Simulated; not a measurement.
KBr3 and its competing phases

Computed with DFT PBE, scalar-relativistic, plane waves, PAW. Settings: cutoff 420 eV, Γ-centred meshes spaced at most about 0.3 Å⁻¹, and about 0.25 Å⁻¹ or finer for metals (2π included), Gaussian smearing. No spin polarisation.

Energies over the elements count from the elements' standard structures at the same level, with no fitted energy shifts. The references include crystalline Br.

Temperature and zero-point effects are left out. Weakly bound directions are ill-defined at this level, which has no dispersion term (KBr3 I4/mmm). A magnetic state wasn't ruled out in cells without spin, among them KBr3 I4/mmm. The reference form of Br is held partly by dispersion forces, which this level lacks.

The competitors are the elements and 2 reference phases of this chemical system (from databases or known types: KBr, KBr3), relaxed at the same level; other known phases may be missing.

The candidate was reached from: TiGa3 type (I4/mmm) distorted into a subgroup, changed on relaxing.

```cif
data_structure
_symmetry_space_group_name_H-M 'I4/mmm'
_symmetry_Int_Tables_number 139
_cell_length_a 4.3025
_cell_length_b 4.3025
_cell_length_c 16.9164
_cell_angle_alpha 90.000
_cell_angle_beta 90.000
_cell_angle_gamma 90.000
_cell_volume 313.14
loop_
_atom_site_label
_atom_site_type_symbol
_atom_site_symmetry_multiplicity
_atom_site_Wyckoff_symbol
_atom_site_fract_x
_atom_site_fract_y
_atom_site_fract_z
_atom_site_occupancy
K1 K 2 a 0.00000 0.00000 0.00000 1
Br1 Br 2 b 0.50000 0.50000 0.00000 1
Br2 Br 4 d 0.00000 0.50000 0.25000 1
```

Q: Into what would it decompose?

A: Its formation energy is -0.670 eV/atom. The lowest competing mixture at this composition is this:

```
phase      space group   source  share of atoms  ΔE_f (eV/atom)
   Br                -  element          0.5000           0.000
  KBr  Fm-3m (No. 225)      COD          0.5000          -1.769
```

The mixture lies at -0.884 eV/atom, and the candidate lies 0.21 eV/atom above it. The candidate matches no cell in the subsets of the Crystallography Open Database and the Materials Project at hand. The margin is far too high for a likely synthesis.
